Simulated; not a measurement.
**BiClO, vacancy hop by nudged elastic band**

Run with:

```bash
dft run input.yaml --threads 4 --pin off --max-ram 8192MiB --backend cpu --events-out ev --progress --plain --runs-dir out
```

The input file (plane waves):

```yaml
crystal:
  lattice:
    - [7.797906, 0.0, 0.0]
    - [0.0, 7.797906, 0.0]
    - [0.0, 0.0, 7.386962]
  atoms:
    - { symbol: Bi, position: [-0.00029026, 0.24579739, 0.17027469] }
    - { symbol: Bi, position: [0.25304701, -0.00116647, 0.82880232] }
    - { symbol: O, position: [-0.003518, 0.00260132, 0.00474843] }
    - { symbol: Cl, position: [-0.00345005, 0.2482233, 0.64690595] }
    - { symbol: Cl, position: [0.24836279, 0.00144923, 0.34949156] }
    - { symbol: Bi, position: [0.00495989, 0.75151786, 0.17431195] }
    - { symbol: Bi, position: [0.24430076, 0.49984848, 0.83122321] }
    - { symbol: O, position: [-0.00298227, 0.49624468, 0.00072503] }
    - { symbol: O, position: [0.25438651, 0.75024058, 0.00039533] }
    - { symbol: Cl, position: [-0.00256828, 0.75367173, 0.64964954] }
    - { symbol: Cl, position: [0.24324201, 0.49782196, 0.3452937] }
    - { symbol: Bi, position: [0.50230938, 0.24943028, 0.17005502] }
    - { symbol: Bi, position: [0.74819924, 0.00343609, 0.82771064] }
    - { symbol: O, position: [0.50106745, -0.00083848, -4.117e-05] }
    - { symbol: O, position: [0.74553147, 0.24948469, 0.00045873] }
    - { symbol: Cl, position: [0.50159996, 0.25138018, 0.65324281] }
    - { symbol: Cl, position: [0.74934831, 0.00027627, 0.34993574] }
    - { symbol: Bi, position: [0.50461246, 0.74594131, 0.16985492] }
    - { symbol: Bi, position: [0.7436235, 0.49793748, 0.83115018] }
    - { symbol: O, position: [0.50116359, 0.4973667, -0.00487551] }
    - { symbol: O, position: [0.74896262, 0.75375352, -0.00227887] }
    - { symbol: Cl, position: [0.49676514, 0.75003416, 0.64905638] }
    - { symbol: Cl, position: [0.74857099, 0.49982805, 0.35324291] }
kpoints:
  mp_grid: { grid: [2, 2, 2] }
magnetization:
  spin_polarized: false
scf:
  occupations: { method: gaussian, width: 0.1 }
hamiltonian:
  pseudopotentials: { kind: paw }
  xc: pbesol
basis:
  ecutwfc: 420
neb:
  images: 3
  relax_end_points: true
  climbing: true
  f_tol: 0.1
  max_iterations: 40
  order_check: false
  final_atoms:
    - { symbol: Bi, position: [-0.00029026, 0.24579739, 0.17027469] }
    - { symbol: Bi, position: [0.25304701, -0.00116647, 0.82880232] }
    - { symbol: O, position: [-0.003518, 0.00260132, 0.00474843] }
    - { symbol: Cl, position: [-0.00345005, 0.2482233, 0.64690595] }
    - { symbol: Cl, position: [0.24836279, 0.00144923, 0.34949156] }
    - { symbol: Bi, position: [0.00495989, 0.75151786, 0.17431195] }
    - { symbol: Bi, position: [0.24430076, 0.49984848, 0.83122321] }
    - { symbol: O, position: [0.25022083, 0.24913511, -0.00095133] }
    - { symbol: O, position: [0.25438651, 0.75024058, 0.00039533] }
    - { symbol: Cl, position: [-0.00256828, 0.75367173, 0.64964954] }
    - { symbol: Cl, position: [0.24324201, 0.49782196, 0.3452937] }
    - { symbol: Bi, position: [0.50230938, 0.24943028, 0.17005502] }
    - { symbol: Bi, position: [0.74819924, 0.00343609, 0.82771064] }
    - { symbol: O, position: [0.50106745, -0.00083848, -4.117e-05] }
    - { symbol: O, position: [0.74553147, 0.24948469, 0.00045873] }
    - { symbol: Cl, position: [0.50159996, 0.25138018, 0.65324281] }
    - { symbol: Cl, position: [0.74934831, 0.00027627, 0.34993574] }
    - { symbol: Bi, position: [0.50461246, 0.74594131, 0.16985492] }
    - { symbol: Bi, position: [0.7436235, 0.49793748, 0.83115018] }
    - { symbol: O, position: [0.50116359, 0.4973667, -0.00487551] }
    - { symbol: O, position: [0.74896262, 0.75375352, -0.00227887] }
    - { symbol: Cl, position: [0.49676514, 0.75003416, 0.64905638] }
    - { symbol: Cl, position: [0.74857099, 0.49982805, 0.35324291] }
```

Origin of the cell: a database entry, scaled a little.

The cell is 2×2×1 cells of BiClO with one O taken out; atom 8 (O) hops into the empty site, 2.76 Å away before the end points are relaxed. All atoms were shaken by about 0.02 Å first.

Output (shortened):

```
Warning: neb: disabling space-group detection — the band's intermediate images generally break the endpoint symmetry, so no spatial operation reduces the k-mesh or symmetrises the density, ex […]
Pseudopotentials: kind: paw
Pseudopotential: Bi, paw, valence charge 15, recommended cutoff 420 eV (normal), Bi.paw
Pseudopotential: O, paw, valence charge 6, recommended cutoff 420 eV (normal), O.paw
Pseudopotential: Cl, paw, valence charge 7, recommended cutoff 420 eV (normal), Cl.paw
Functional definition: PBEsol
  exchange = pbesol_x
  correlation = pbesol_c
parallel-image band execution: 3 concurrent image workers
NEB image 0
Crystal: 23 atoms, lattice volume = 449.181 Å³
Basis set: ecut = 420 eV, 8689 PW (Γ), exchange–correlation on 108×108×100 points (8 copies of the dense FFT grid, shifted against one another)
Bands: 132, of which v1, the nominal top of the filled ones, is band 109 counted from 1 (108 counted from 0)
Symmetry: 1 space group operations
[… 10 lines left out …]
Initial density: superposition of atomic densities (neutral atoms: chi_scale 0, normalization atom), corrected by the library's trained network
Functional: x = pbesol(κ = 0.804, μ = 0.123457), c = pbesol(β = 0.046)
SCF iter   1: F=—  HF=-110357.945686 eV  Δρ=1.14e-2  dr2=6.10e-1
SCF iter   2: F=—  HF=-110357.828293 eV  Δρ=4.16e-3  dr2=1.03e-1  defer=92
SCF iter   3: F=—  HF=-110357.805382 eV  Δρ=8.02e-4  dr2=3.75e-3  defer=92
SCF iter   4: F=—  HF=-110357.804794 eV  Δρ=1.13e-4  dr2=6.10e-5  defer=92
SCF iter   5: F=—  HF=-110357.804772 eV  Δρ=3.42e-5  dr2=6.88e-6  defer=104
SCF iter   6: F=—  HF=-110357.804773 eV  Δρ=8.38e-6  dr2=4.72e-7  defer=104
SCF iter   7: F=-110357.804773 eV  HF=-110357.804773 eV  Δρ=2.06e-6  dr2=2.14e-8
NEB iter   1: max|band force component| = 7.854e0 eV/Å  barrier→ = 3.9357 eV  barrier← = 4.0006 eV  Δτ_max = 0.2000 Å  (49 SCF iters)
NEB iter   2: max|band force component| = 1.600e0 eV/Å  barrier→ = 2.3048 eV  barrier← = 2.3698 eV  Δτ_max = 0.1053 Å  (24 SCF iters)
NEB iter   3: max|band force component| = 9.758e-1 eV/Å  barrier→ = 1.9026 eV  barrier← = 1.9675 eV  Δτ_max = 0.0990 Å  (21 SCF iters)
NEB iter   4: max|band force component| = 4.253e-1 eV/Å  barrier→ = 1.7559 eV  barrier← = 1.8208 eV  CI = image 2  Δτ_max = 0.1988 Å  (19 SCF iters)
NEB iter   5: max|band force component| = 2.630e-1 eV/Å  barrier→ = 1.7132 eV  barrier← = 1.7781 eV  CI = image 2  Δτ_max = 0.0397 Å  (19 SCF iters)
NEB iter   6: max|band force component| = 1.366e-1 eV/Å  barrier→ = 1.7031 eV  barrier← = 1.7681 eV  CI = image 2  Δτ_max = 0.0367 Å  (18 SCF iters)
NEB iter   7: max|band force component| = 1.003e-1 eV/Å  barrier→ = 1.6994 eV  barrier← = 1.7644 eV  CI = image 2  Δτ_max = 0.0384 Å  (18 SCF iters)
NEB iter   8: max|band force component| = 8.401e-2 eV/Å  barrier→ = 1.6945 eV  barrier← = 1.7594 eV  CI = image 2  Δτ_max = 0.0496 Å  (18 SCF iters)
NEB iter   9: max|band force component| = 1.926e-1 eV/Å  barrier→ = 1.6783 eV  barrier← = 1.7432 eV  CI = image 2  Δτ_max = 0.0250 Å  (8 SCF iters)
NEB iter  10: max|band force component| = 1.890e-1 eV/Å  barrier→ = 1.6700 eV  barrier← = 1.7349 eV  CI = image 2  Δτ_max = 0.0497 Å  (19 SCF iters)
NEB iter  11: max|band force component| = 1.223e-1 eV/Å  barrier→ = 1.6612 eV  barrier← = 1.7261 eV  CI = image 2  Δτ_max = 0.0569 Å  (20 SCF iters)
NEB iter  12: max|band force component| = 1.116e-1 eV/Å  barrier→ = 1.6464 eV  barrier← = 1.7113 eV  CI = image 2  Δτ_max = 0.0493 Å  (20 SCF iters)
NEB iter  13: max|band force component| = 1.254e-1 eV/Å  barrier→ = 1.6255 eV  barrier← = 1.6905 eV  CI = image 2  Δτ_max = 0.0540 Å  (20 SCF iters)
NEB iter  14: max|band force component| = 1.301e-1 eV/Å  barrier→ = 1.6008 eV  barrier← = 1.6658 eV  CI = image 2  Δτ_max = 0.0552 Å  (20 SCF iters)
NEB iter  15: max|band force component| = 1.295e-1 eV/Å  barrier→ = 1.5764 eV  barrier← = 1.6413 eV  CI = image 2  Δτ_max = 0.0861 Å  (20 SCF iters)
NEB iter  16: max|band force component| = 9.393e-2 eV/Å  barrier→ = 1.5488 eV  barrier← = 1.6138 eV  CI = image 2  Δτ_max = 0.0653 Å  (18 SCF iters)
NEB iter  17: max|band force component| = 2.357e-1 eV/Å  barrier→ = 1.5356 eV  barrier← = 1.6006 eV  CI = image 2  Δτ_max = 0.0541 Å  (7 SCF iters)
NEB iter  18: max|band force component| = 8.564e-2 eV/Å  barrier→ = 1.5337 eV  barrier← = 1.5986 eV  CI = image 2  Δτ_max = 0.0096 Å  (18 SCF iters)
NEB iter  19: max|band force component| = 7.557e-2 eV/Å  barrier→ = 1.5322 eV  barrier← = 1.5972 eV  CI = image 2  Δτ_max = 0.0000 Å  (6 SCF iters)
--- NEB band (5 images, 19 band iterations, 362 SCF iterations, 80 more in tests of the images' electronic states and relaxations of end points) ---
  forward barrier  = 1.532220 eV
  backward barrier = 1.597159 eV
  lagrangian_above_aufbau_ev (what the smearing adds, to first order; not taken off the barriers): saddle image -0.006054 eV, end points -0.000000 and -0.000000 eV
  climbing image's point = of an order that was not read
  energies are F+E_penalty+E_count in eV, relative to image 0
  image     s (Å)  Δ vs image 0  max|band force component| (eV/Å)
      0    0.0000      0.000000                                 —
      1    0.6221      0.518783                          7.557e-2
  *   2    1.2459      1.532220                          1.946e-2
      3    2.4671      0.643388                          3.951e-2
      4    3.6799     -0.064939                                 —
```

The converged band:

| image | path over all atoms (Å) | ΔF (eV) | O x | y | z (Å) |
| --- | --- | --- | --- | --- | --- |
| 0 | 0.00 | 0.000 | -0.03 | 3.92 | 0.00 |
| 1 | 0.62 | 0.519 | 0.23 | 3.66 | 0.00 |
| 2 | 1.25 | 1.532 | 0.56 | 3.32 | 0.00 |
| 3 | 2.47 | 0.643 | 1.42 | 2.48 | 0.00 |
| 4 | 3.68 | -0.065 | 1.92 | 1.90 | 0.04 |

Highest image (2), forces in eV/Å:

```xyz
23
Lattice="7.798 0.000 0.000 0.000 7.798 0.000 0.000 0.000 7.387" Properties=species:S:1:pos:R:3:forces:R:3 pbc="T T T" image=2
Bi    0.008    1.743    1.425    0.004    0.018   -0.014
Bi    1.920   -0.122    5.990   -0.009    0.001    0.001
O     0.062   -0.024   -0.012    0.003   -0.003   -0.004
Cl    0.003    1.875    4.720    0.004    0.003    0.004
Cl    1.994   -0.009    2.596   -0.001   -0.001    0.010
Bi   -0.024    5.638    1.047   -0.008   -0.014   -0.008
Bi    2.149    3.881    5.964   -0.019   -0.002    0.011
O     0.565    3.322   -0.002    0.011   -0.007    0.002
O     1.987    5.795   -0.138    0.010    0.004   -0.002
Cl    0.024    5.786    4.853   -0.003    0.001    0.002
Cl    2.016    3.884    2.665   -0.007   -0.002   -0.006
Bi    4.009    1.973    1.395    0.010    0.004    0.002
Bi    5.797    0.077    6.157    0.003    0.003    0.000
O     3.739    0.151   -0.001   -0.003    0.002    0.000
O     5.893    1.902    0.138   -0.006   -0.008    0.004
Cl    3.898    1.894    4.791    0.003    0.002   -0.012
Cl    5.756   -0.008    2.596    0.000   -0.001    0.003
Bi    3.816    5.893    1.228   -0.009   -0.008    0.001
Bi    6.061    3.914    6.341    0.000    0.007    0.008
O     3.915    3.828    0.012    0.004    0.000   -0.001
O     5.659    6.030   -0.001    0.000    0.002   -0.002
Cl    3.892    5.936    4.789    0.011   -0.007   -0.001
Cl    5.901    3.866    2.531   -0.001    0.005    0.000
```

Barrier of this path: 1.53 eV forwards, 1.60 eV backwards, after 19 band iterations.

Caveats: no spin-orbit coupling, though heavy elements are present; the k mesh is coarse if the cell is a metal; a small cell with a neutral vacancy and no spin, whose shape can make like sites unlike; the cell is held at a rescaled volume, and strain moves barriers; the hop was drawn among near neighbours and need not be the easiest path; few images and a loose tolerance, and neither the top nor the ends were tested for their order.

It ran for 8 min on 4 threads of Arm Neoverse V2, with other jobs on the host, peak memory 2.5 GiB, from the program's own first density.
